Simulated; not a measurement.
NbN (P-6m2), relaxed with HSE06 (plane waves, PAW): a = 2.934 Å, b = 2.934 Å, c = 2.860 Å, α = 90.00°, β = 90.00°, γ = 120.00°.

- B₀ by P(V) fit (GPa) = 350

Task: The same phase is relaxed and computed with r²SCAN in the same code. What are the cell and these values now?

Result: a = b = 2.953 Å, c = 2.876 Å, α = β = 90.00°, γ = 120.00°.

- B₀ by P(V) fit (GPa) = 329

Not the usual ambient phase: NbN, P-6m2 (Nb on 1a, N on 1f). All cells were relaxed under the symmetry of their starts (and spin orders); stability against distortions was not tested throughout. Rows with no word on spin ran without spin polarisation. Spin–orbit coupling is left out wherever it is not named.

Potentials: the later of the program's two PAW sets.

The program is a plane-wave DFT code.
